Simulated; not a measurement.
Starting cell, CaTiO₃ (cubic perovskite):

```xyz
10
Lattice="7.7643 0.0000 0.0000 3.8821 3.8821 0.0000 0.0000 0.0000 3.8821" Properties=species:S:1:pos:R:3 pbc="T T T"
Ca     0.0000     0.0000     0.0000
Ca     3.8821     0.0000     0.0000
Ti     1.9411     1.9411     1.9411
Ti     5.8232     1.9411     1.9411
O      7.7643     1.9411     1.9411
O      3.8821     1.9411     1.9411
O      1.9411     1.9411     0.0000
O      5.8232     1.9411     0.0000
O      1.9411     0.0000     1.9411
O      5.8232     0.0000     1.9411
```

The atoms are displaced by Q × the pattern below (from a DFPT mode at M = (0.5, 0.5, 0.0), largest move 1; Q in Å), at fixed cell. (q is in reciprocal vectors of the primitive cell; the cell shown is doubled to hold the pattern.)

```json
[
 {"atom": "O5", "x": "0.000", "y": "1.000", "z": "0.000"},
 {"atom": "O6", "x": "0.000", "y": "-1.000", "z": "0.000"},
 {"atom": "O9", "x": "-1.000", "y": "0.000", "z": "0.000"},
 {"atom": "O10", "x": "1.000", "y": "0.000", "z": "0.000"}
]
```

Atoms not listed stay in place.

These are PBE (plane waves to 420 eV, PAW, scalar-relativistic) values and carry that method's errors. k mesh 9×9×9 (Γ-centred), Fermi-Dirac smearing 0.05 eV. E stands for the smeared free energy. Compression counts positive. CaTiO3 is run without spin polarisation. CaTiO3 was relaxed with its symmetry unable to fall. This is a high-temperature form of CaTiO3. The zero of ΔE is the undisplaced structure.

| Q (Å) | ΔE (meV/cell) | −dE/dQ from forces (eV/Å) | P (GPa) |
|---|---|---|---|
| -0.660 | 311 | [?] | -4.00 |
| -0.550 | -181 | 2.766 | -3.80 |
| -0.440 | -343 | 0.365 | -2.99 |
| -0.330 | [?] | -0.936 | -1.94 |
| -0.220 | -172 | -1.277 | -0.95 |
| -0.110 | -49 | -0.856 | -0.24 |
| 0.000 | 0 | 0.000 | 0.01 |
| 0.110 | -49 | 0.856 | -0.24 |
| 0.220 | -172 | 1.277 | -0.95 |
| 0.330 | [?] | 0.936 | -1.94 |
| 0.440 | -343 | -0.365 | -2.99 |
| 0.550 | -181 | -2.766 | -3.80 |
| 0.660 | 311 | [?] | -4.00 |

Complete the blanks.


- -0.660, −dE/dQ from forces (eV/Å): 6.415
- -0.330, ΔE (meV/cell): -302
- 0.330, ΔE (meV/cell): -302
- 0.660, −dE/dQ from forces (eV/Å): -6.415

(For displaced atoms, the force is minus the slope of the energy, and its curvature is a force constant, which sets phonon frequencies.)
